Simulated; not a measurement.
TiOs:
```cif
data_OsTi
_chemical_formula_sum 'Ti1 Os1'
_space_group_name_H-M_alt 'P 1'
_space_group_IT_number 1
_cell_length_a 3.06169
_cell_length_b 3.06169
_cell_length_c 3.06169
_cell_angle_alpha 90.000
_cell_angle_beta 90.000
_cell_angle_gamma 90.000
loop_
_space_group_symop_operation_xyz
  'x, y, z'
loop_
_atom_site_label
_atom_site_type_symbol
_atom_site_fract_x
_atom_site_fract_y
_atom_site_fract_z
_atom_site_occupancy
Ti1 Ti 0.50000 0.50000 0.50000 1
Os1 Os 0.00000 0.00000 0.00000 1
```

Relaxed with PBEsol.

Task: Decompose the optical modes at the zone centre into irreducible representations, and say which are infrared and Raman allowed.

Result: Point group m-3m: Γ_opt = T1u. Infrared: T1u. Raman: none.

Task: Assign frequencies (DFPT, the unnamed program at the PBEsol level (PAW)).

Result: T1u 235 cm⁻¹.

Space group Pm-3m (CsCl type). The first step of the workflow began from a Materials Project structure, measured or hypothetical; the Crystallography Open Database files this formula in space group No. 221, but the cells were not matched. Its standing as an ambient phase is unchecked. The cell was relaxed with PBEsol under the symmetry of its start; of distortions, only those at the zone centre were tested. No spin polarisation was allowed. As this level gives no gap, phonon frequencies hold no LO–TO term and depend on the k-mesh and smearing (Fermi–Dirac, 0.1 eV here). Scalar-relativistic: spin–orbit coupling is off unless named, which matters more the heavier the elements.

Potentials: the later of the program's two PAW sets.
